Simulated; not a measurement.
K₂Cd₄AuO₂, settings compared

Run with:

```bash
dft run input.yaml --threads 1 --pin off --max-ram 2560MiB --backend cpu --events-out ev --progress --plain --runs-dir out
```

input.yaml:

```yaml
crystal:
  lattice:
    - [-3.431979, 3.431979, 4.296111]
    - [3.431979, -3.431979, 4.296111]
    - [3.431979, 3.431979, -4.296111]
  atoms:
    - { symbol: Au, position: [0.0, 0.0, 0.0] }
    - { symbol: O, position: [0.212, 0.212, 0.0] }
    - { symbol: O, position: [0.788, 0.788, 0.0] }
    - { symbol: K, position: [0.75, 0.25, 0.5] }
    - { symbol: K, position: [0.25, 0.75, 0.5] }
    - { symbol: Cd, position: [0.23, 0.23, 0.46] }
    - { symbol: Cd, position: [0.23, 0.77, 0.0] }
    - { symbol: Cd, position: [0.77, 0.77, 0.54] }
    - { symbol: Cd, position: [0.77, 0.23, 0.0] }
  symmetry: { tolerance: 0.0003 }
kpoints:
  mp_grid: { grid: [4, 4, 4], shift: [0, 0, 0] }
magnetization:
  spin_polarized: false
scf:
  occupations: { method: methfessel_paxton, width: 0.0973 }
hamiltonian:
  pseudopotentials: { kind: paw }
  xc: pbe
basis:
  ecutwfc: 420
output:
  forces: true
  stress: true
  eigenvalues: true
  write_density: true
  write_potential: true
  elf: true
  volumetric_format: npy
```

Origin of the cell: a known structure type with other elements, at an estimated volume, so it need not be a known compound.

Output of this run (shortened):

```
Pseudopotentials: kind: paw
Pseudopotential: Au, paw, valence charge 19, recommended cutoff 420 eV (normal), Au.paw
Pseudopotential: O, paw, valence charge 6, recommended cutoff 420 eV (normal), O.paw
Pseudopotential: K, paw, valence charge 9, recommended cutoff 420 eV (normal), K.paw
Pseudopotential: Cd, paw, valence charge 20, recommended cutoff 420 eV (normal), Cd.paw
Functional definition: PBE
  exchange = pbe_x(kappa = kappa, mu = beta*pi^2/3)
  correlation = pbe_c(beta = beta)
Crystal: 9 atoms, lattice volume = 202.407 Å³
Basis set: ecut = 420 eV, 3947 PW (Γ), exchange–correlation on 90×90×90 points (8 copies of the dense FFT grid, shifted against one another)
Bands: 78, of which v1, the nominal top of the filled ones, is band 65 counted from 1 (64 counted from 0)
Symmetry: 16 space group operations
[… 10 lines left out …]
Initial density: superposition of atomic densities (neutral atoms: chi_scale 0, normalization atom), corrected by the library's trained network
Functional: x = pbe(κ = 0.804, μ = 0.219515), c = pbe(β = 0.066725)
SCF iter   1: F=—  HF=-50365.009005 eV  Δρ=5.03e-3  dr2=4.21e-2  defer=17
SCF iter   2: F=—  HF=-50365.011087 eV  S|Δr|=    0.00e0  Δρ=2.96e-3  dr2=2.31e-2  defer=47
SCF iter   3: F=—  HF=-50365.005322 eV  S|Δr|=    0.00e0  Δρ=1.39e-3  dr2=4.54e-3  defer=47
SCF iter   4: F=—  HF=-50365.004530 eV  S|Δr|=    0.00e0  Δρ=6.23e-4  dr2=9.20e-4  defer=47
SCF iter   5: F=—  HF=-50365.004320 eV  S|Δr|=    0.00e0  Δρ=2.13e-4  dr2=9.62e-5  defer=47
SCF iter   6: F=—  HF=-50365.004475 eV  S|Δr|=    0.00e0  Δρ=5.31e-5  dr2=8.51e-6  defer=47
SCF iter   7: F=—  HF=-50365.004477 eV  S|Δr|=    0.00e0  Δρ=1.52e-5  dr2=1.00e-6  defer=47
SCF iter   8: F=-50365.004477 eV  HF=-50365.004477 eV  S|Δr|=    0.00e0  Δρ=4.41e-6  dr2=7.06e-8
SCF 1 converged in 8 iterations: F = -50365.004477 eV  dr2 = 7.06e-8
SCF converged after 8 iterations
Stability not checked: this state was not tested for a lower state beside it, because cold or Methfessel-Paxton smearing, or corrected tetrahedra, fill the levels in a way that the test cannot read (fill_not_monotonic; […]
Free energy (F): -50365.004477 eV
Harris-Foulkes:  -50365.004477 eV  (|F-HF|=5.19e-8)
Internal energy: -50364.997275 eV  (E = F + TS)
E sigma→0 (E₀):  -50365.002677 eV
Entropy (-TS):   -0.007203 eV (-0.800 meV/atom)
Fermi energy:    9.892685 eV
--- Per-component energies (eV) ---
  E_band       = -2531.465184
  E_kinetic    = 3513.918240
  E_local      = -21767.272228  (includes V_loc(G=0)·N_el)
  E_nonlocal   = 324.840637
  E_hartree    = 9869.251193
  E_xc         = -1362.771505
  E_vxc        = -1693.090292  (∫ρ·V_xc dr)
  E_paw        = -27917.216254  (= ΣΔE_a)
  E_vpaw       = -2648.356282  (= ΣTr[D̂ρ^β])
  E_aug_tail   = 0.006118  (compensation charges beyond the density's cutoff)
  E_ewald      = -13025.753475
  E_smearing   = -0.007203  (= −TS)
  Σ components = -50365.004477   (vs F -50365.004477, Δ=0.00e0)
--- Forces (eV/Å), atoms counted from 1 ---
  atom   1  Au     0.000000     0.000000    -0.000000
[… 3 lines left out …]
  atom   5  K     -0.000000     0.000000     0.000000
  atom   6  Cd     6.159792     6.159792     0.000000
  atom   7  Cd    -6.159792     6.159792     0.000000
  atom   8  Cd    -6.159792    -6.159792     0.000000
  atom   9  Cd     6.159792    -6.159792     0.000000
  max |Σ_I F_I| component: 1.77e-15 eV/Å
--- Stress (GPa, compression-positive) ---
       29.146957       0.000000       0.000000
        0.000000      29.146957      -0.000000
        0.000000      -0.000000      25.678567
  P = ⅓ Tr σ = 27.9908 GPa (279.908 kbar)
```

The same input was run again with these changes:

1. `scf.eigensolver.kind` default → davidson; `basis.precision` default → f64; `scf.algorithm` default → direct_min
2. `scf.occupations.method` methfessel_paxton → cold; `scf.occupations.width` 0.0973 → 0.025; `hamiltonian.xc` pbe → pbesol
3. `scf.occupations.method` methfessel_paxton → cold; `scf.occupations.width` 0.0973 → 0.025; `hamiltonian.hubbard` default → { sites: [{ species: Au, l: d, u_eff: 6.0 }], double_counting: amf }
4. `scf.mixing` default → { algorithm: broyden, beta: 1.5, ndim: 1, preconditioner: none }; `scf.max_iter` default → 80

```tsv
run	end	SCF iterations	P (GPa)	max force component (eV/Å)	moment (μB)	ΔE(σ→0) (meV/atom)
base	converged	8	27.99	6.228	–	0
1	converged	11	27.99	6.228	–	0.00
2	converged	11	24.43	5.806	–	–
3	converged	12	27.74	6.199	–	–
4	input refused	0	–	–	–	–
```

Energies are compared only where functional, datasets, charge and starting cell are the same.

Caveats of the base run: no moments, though an odd count or open d shells may carry them; no spin-orbit coupling, though heavy elements are present; the given cell is far from equilibrium, with atoms too close or a volume far off; the k mesh is coarse if the cell is a metal.

Time of the base run: 7.8 s of wall time on 1 CPU thread(s) of a shared host, from the program's own first density.
